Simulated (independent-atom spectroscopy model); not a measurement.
## Angle-resolved photoemission from 0.8 nm WS₂ on SiO₂

Simulated: angle-resolved photoelectron peak ratio of a uniform film on a substrate, with effective attenuation lengths from TPP-2M inelastic mean free paths (nominal band gaps) corrected for elastic scattering by the single-scattering albedo, Dirac-Hartree-Slater cross sections, magic-angle geometry in the dipole approximation. Angles are from the surface normal. Film WS₂ (7.3 g/cm³) on SiO₂ (2.2 g/cm³), photon energy 1253.6 eV, peaks W 4d5/2 (film) and O 1s (substrate).

Attenuation lengths: 1.53 nm for the film peak in the film, 1.18 nm for the substrate peak in the film and 2.05 nm in the substrate.

The ratio is R = R∞·[1 − exp(−d/(L_f cos θ))]/exp(−d/(L_s cos θ)), with L_f and L_s the first two lengths and R∞ = 0.8467 the ratio of the bulk signals, which holds the third.

| emission angle (°) | film/substrate ratio |
| --- | --- |
| 0 | 0.681 |
| 10 | 0.696 |
| 20 | 0.745 |
| 30 | 0.842 |
| 40 | 1.02 |
| 45 | 1.16 |
| 50 | 1.36 |
| 55 | 1.66 |
